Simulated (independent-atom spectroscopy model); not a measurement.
Neutron scattering length density of HoF₃

Material: HoF₃, density 7.646 g/cm³ (from a cell in the Crystallography Open Database). Calculated from tabulated bound coherent scattering lengths (real part) and cross sections, with absorption scaled as 1/v; nuclear scattering only. The tabulated length and coherent cross section of Ho come from different measurements.

Input settings:

```yaml
task: "neutron"
elements: ["Ho", "F"]
counts: [1, 3]
density: 7.646   # g/cm^3
wavelength: 1.0   # A
hydrogen: "none present"
```

Wavelength 1 Å.

```
Scattering length density                                : 5.27 × 10⁻⁶ Å⁻²
Critical q                                               : 0.0163 Å⁻¹
Absorption coefficient                                   : 0.747 cm⁻¹
Incoherent coefficient                                   : 0.00752 cm⁻¹
N × coherent cross section (no crystal structure)        : 0.417 cm⁻¹
1/e length, absorption and incoherent                    : 13.3 mm
X-ray scattering length density at Cu Kα (rₑNΣf₁, Henke) : 45.9 × 10⁻⁶ Å⁻²
```
